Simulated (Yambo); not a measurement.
Data:

```xyz
3
Lattice="0.0000 3.8043 3.8043 3.8043 0.0000 3.8043 3.8043 3.8043 0.0000" Properties=species:S:1:pos:R:3 pbc="T T T"
K      1.9021     1.9021     1.9021
K      5.7064     5.7064     5.7064
Se     0.0000     0.0000     0.0000
```

Workflow: PBE (stringent potentials; pw.x of Quantum ESPRESSO, ONCV potentials, scalar-relativistic), then G0W0 in Yambo (2×2×2 Γ-centred k mesh, bands 10 to 309 and a 12 Ry block in the screening, 309 bands in G with the Bruneval-Gonze terminator, plasmon pole fitted at 27.2 eV).

Question: Give the PBE and G0W0 gaps between the band edges found on this mesh, and say where the edges lie.

Answer: Edges: X → Γ. PBE: 2.22 eV; G0W0: 3.73 eV. Nearest settings tried, and what they do to the gap: 165 bands in G: -6 meV; 165 bands in W, 165 bands in G: -58 meV; 7 Ry block (283 vectors against 537): -58 meV. Not varied: mesh. So the settings aren't converged at that level. The k mesh is coarse. Spin-orbit splittings are left out.

Geometry relaxed with PBEsol.
